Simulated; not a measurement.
Starting cell, LaN (rock salt):

```
LaN
1.0
    0.00000     5.31045     5.31045
    2.65522     0.00000     2.65522
    2.65522     2.65522     0.00000
La N
2 2
Direct
  0.25000   0.50000   0.50000
  0.75000   0.50000   0.50000
  0.00000   0.00000   0.00000
  0.50000   0.00000   0.00000
```

The atoms are displaced by Q × the pattern below (from a DFPT mode at L = (0.5, 0.0, 0.0), largest move 1; Q in Å), at fixed cell. It is one choice among 2 degenerate patterns. (q is in reciprocal vectors of the primitive cell; the cell shown is doubled to hold the pattern.)

```json
[
 {"atom": "La1", "x": "0.285", "y": "-0.520", "z": "0.805"},
 {"atom": "La2", "x": "-0.285", "y": "0.520", "z": "-0.805"}
]
```

Atoms not listed stay in place.

These are PBE (plane waves to 420 eV, PAW, scalar-relativistic) values and carry that method's errors. k mesh 15×15×15 (Γ-centred), Fermi-Dirac smearing 0.05 eV. Energies are smeared free energies. With partly filled bands, energies and forces of such displacements shift with the k mesh and the smearing. At this level the bands of LaN touch or barely overlap. LaN is run without spin polarisation. LaN was relaxed with its symmetry unable to fall, and DFPT at this level gives this rock-salt cell imaginary modes at Γ and X: it is a saddle, not a minimum. The relaxation of LaN began in P3_121 and ended in this group. The zero of ΔE is the undisplaced structure.

| Q (Å) | ΔE (meV/cell) |
|---|---|
| -0.280 | 234 |
| -0.187 | 104 |
| -0.093 | 26 |
| 0.000 | 0 |
| 0.093 | 26 |
| 0.187 | 104 |
| 0.280 | 234 |

### Question
Which DFPT wavenumber at L = (0.5, 0.0, 0.0) belongs to this mode?
A) 208 cm⁻¹
B) 77 cm⁻¹
C) 231 cm⁻¹
D) 458 cm⁻¹

### Answer
B, 77 cm⁻¹. The curvature of the scan gives 77 cm⁻¹

(A displaced cell: forces are minus the slopes of the energy, force constants its curvatures, and phonons follow from these.)
